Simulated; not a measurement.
Consider the following.

WO₃ (space group P4/nmm)

Space group P4/nmm, origin choice 1 (No. 129); a = b = 5.3005 Å, c = 3.9695 Å, α = β = γ = 90.00°

| atom | site | symmetry | x | y | z |
|---|---|---|---|---|---|
| W | 2c | 4mm | 0.0000 | 0.5000 | 0.0700 |
| O | 2c | 4mm | 0.5000 | 0.0000 | 0.4919 |
| O | 4d | ..2/m | 0.2500 | 0.2500 | 0.0000 |

This relaxed cell (volume V₀) is scaled evenly in all directions, its shape held. The atoms relax within the cell's symmetry.

Level of theory: r2SCAN (plane waves to 500 eV, PAW, scalar-relativistic). k mesh 6×6×8 (Γ-centred), Fermi-Dirac smearing 0.05 eV. Energies are smeared free energies. Stress and pressure are positive under compression. Some relaxations began with atoms very close together and may have settled on another branch. With the shape held, the modulus is that of even scaling; a crystal free to change shape is softer. Spin-orbit coupling is left out, though W is heavy. WO3 is run without spin polarisation. WO3 was relaxed with its symmetry unable to fall. The zero of ΔE is the relaxed starting cell.

The scan covers V/V₀ from 0.940 to 1.060 in 11 points.

Problem. What is ΔE at V/V₀ = 0.940?

Solution. 31.9 meV/atom.

Problem. What is ΔE at V/V₀ = 1.060?

Solution. 25.3 meV/atom.

Problem. What pressure does the cell carry at V/V₀ = 0.940?

Solution. 13.0 GPa.

(Under strain, the slope of the energy per volume gives the stress and its curvature an elastic modulus.)
